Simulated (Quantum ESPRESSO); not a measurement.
```
CELL_PARAMETERS angstrom
      6.02136     0.00000     0.00000
     -3.01068     5.21465     0.00000
      0.00000     0.00000     7.81691
ATOMIC_POSITIONS crystal
  K  0.33333 0.66667 0.70672
  K  0.66667 0.33333 0.29328
  K  0.00000 0.00000 0.00000
  Y  0.00000 0.00000 0.50000
  V  0.33333 0.66667 0.25148
  V  0.66667 0.33333 0.74852
  O  0.33333 0.66667 0.03630
  O  0.66667 0.33333 0.96370
  O  0.17411 0.82589 0.32811
  O  0.82589 0.17411 0.67189
  O  0.17411 0.34822 0.32811
  O  0.82589 0.65178 0.67189
  O  0.65178 0.82589 0.32811
  O  0.34822 0.17411 0.67189
```
The cell comes from the Materials Project (a computed structure). It is K3YV2O8 in P-3m1; whether this form has been observed was not checked. Stability against distortions was not tested. Forces on the atoms reach 0.67 eV/Å at this level. The run has no spin polarisation.

A lattice sum over point charges, one formal value an element (K +1, Y +3, V +5, O -2), with no Sternheimer factor, costs far less than a self-consistent run. Taken along the main axis of each site's self-consistent tensor, it gives:

```tsv
site	V along that axis, point charges (a.u.)
K1 (atoms 1, 2)	-0.011
K2 (atom 3)	-0.010
Y (atom 4)	-0.018
V (atoms 5, 6)	-0.021
O1 (atoms 7, 8)	0.293
```

Task: How do the values of PBE PAW (JTH datasets; density from pw.x of a modified build of Quantum ESPRESSO, gradients reconstructed from it by a script) compare?

Result: 
| site | Vzz, PAW (a.u.) | PAW over point charges |
|---|---|---|
| K1 | -0.065 | 6.0 |
| K2 | -0.109 | 11 |
| Y | -0.174 | 9.9 |
| V | -0.229 | 11 |
| O1 | 0.034 | 0.1 |
  Cores are frozen. Against all-electron runs on small test molecules, this scheme's |Vzz| missed by +10 % on K, −2 to +6 % on O. Y, V had no test against all-electron runs.
